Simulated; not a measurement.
Relaxed TiPbO3 (cubic perovskite):

```
CELL_PARAMETERS angstrom
      3.96648     0.00000     0.00000
      0.00000     3.96648     0.00000
      0.00000     0.00000     3.96648
ATOMIC_POSITIONS crystal
  Pb 0.00000 0.00000 0.00000
  Ti 0.50000 0.50000 0.50000
  O  0.00000 0.50000 0.50000
  O  0.50000 0.50000 0.00000
  O  0.50000 0.00000 0.50000
```

In this cell atom 3 (O, nearest neighbour Ti at 1.983 Å; its periodic images, 4.0 Å or more away, move with it) is moved by s along Cartesian [111], unit vector (0.577, 0.577, 0.577); all other atoms and the cell stay fixed.

All values below come from PBE (plane waves to 420 eV, PAW, scalar-relativistic). k mesh 7×7×7 (Γ-centred), Fermi-Dirac smearing 0.05 eV. F∥ is the force on the atom along that direction. F⊥ is the part of the force across the line. Spin-orbit coupling is left out, though Pb is heavy. This is a high-temperature form of TiPbO3. TiPbO3 is run without spin polarisation. TiPbO3 was relaxed with its symmetry unable to fall.

```csv
s (Å),|F⊥| (eV/Å),F∥ (eV/Å)
-0.590,2.605,4.056
-0.472,1.786,2.967
-0.354,(withheld),2.012
-0.236,(withheld),(withheld)
-0.118,0.243,0.565
0.000,0.000,0.000
0.118,0.243,-0.565
0.236,(withheld),(withheld)
0.354,(withheld),-2.012
0.472,1.786,-2.967
0.590,2.605,-4.056
```

Q: Fill in the missing entries.

A: 
- -0.354, |F⊥| (eV/Å): 1.098
- -0.236, |F⊥| (eV/Å): 0.587
- -0.236, F∥ (eV/Å): 1.217
- 0.236, |F⊥| (eV/Å): 0.587
- 0.236, F∥ (eV/Å): -1.217
- 0.354, |F⊥| (eV/Å): 1.098

(For displaced atoms, the force is minus the slope of the energy, and its curvature is a force constant, which sets phonon frequencies.)
